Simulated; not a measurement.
Mn₃GeN (anti-perovskite), relaxed with PBEsol (plane waves, PAW): a = b = c = 3.7167 Å, α = β = γ = 90.00°.

| Property | Result |
|---|---|
| ΔH_f (eV/atom) | -0.29 |
| B₀ by P(V) fit (GPa) | 262 |
| spin order, net moment (μB/atom) | ferromagnetic; net 0.42 |

**Question.** The same phase is relaxed and computed with PBE in the same code. What are the cell and these values now?

**Answer.** a = b = c = 3.765 Å, α = β = γ = 90.00°.

- ΔH_f (eV/atom) = -0.18
- B₀ by P(V) fit (GPa) = 226
- spin order, net moment (μB/atom) = ferromagnetic; net 0.48

Spin orders computed, not proven ground states: Mn3GeN, anti-perovskite with PBEsol ferromagnetic; Mn3GeN, anti-perovskite with PBE ferromagnetic. Typed or built starts, not in the databases checked: Mn3GeN, anti-perovskite. All cells were relaxed under the symmetry of their starts (and spin orders); stability against distortions was not tested throughout. Scalar-relativistic: spin–orbit coupling is off unless named, which matters more the heavier the elements.

Potentials: the earlier of the program's two PAW sets. The files were generated under PBE; for other functionals the program regenerates the frozen cores, and for LDA and PBEsol the local potential too.

The program is a plane-wave DFT code.

Formation energies count from the lowest solids of the elements computed at the same level, not from gases.
